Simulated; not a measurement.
Each is relaxed and computed with an electronic-structure code at the PBEsol level (PAW). Which is the only metal?
A. MgO, CsCl type
B. MgIn2O4, I-4 (In on 2b, In on 2d, Mg on 2a, O on 8g)
C. InAs, CsCl type
D. BAs, P6_222 (B on 3d, As on 3c)

C, InAs, CsCl type. InAs: metal; BAs: gap 0.31 eV (indirect); MgO: gap 2.47 eV (indirect); MgIn2O4: gap 1.40 eV (indirect). Constructed cells (a structure type filled with these elements, in neither database checked): InAs, CsCl type; MgIn2O4, I-4 (In on 2b, In on 2d, Mg on 2a, O on 8g). Typed or built starts, not in the databases checked: BAs, P6_222 (B on 3d, As on 3c). Not the usual ambient phase: InAs, CsCl type; BAs, P6_222 (B on 3d, As on 3c); MgO, CsCl type. Unstable at this level: MgO, CsCl type; MgIn2O4, I-4 (In on 2b, In on 2d, Mg on 2a, O on 8g). All cells were relaxed under the symmetry of their starts (and spin orders); stability against distortions was not tested throughout. Spin–orbit coupling is left out wherever it is not named.

Potentials: the earlier of the program's two PAW sets. The files were generated under PBE; for other functionals the program regenerates the frozen cores, and for LDA and PBEsol the local potential too.
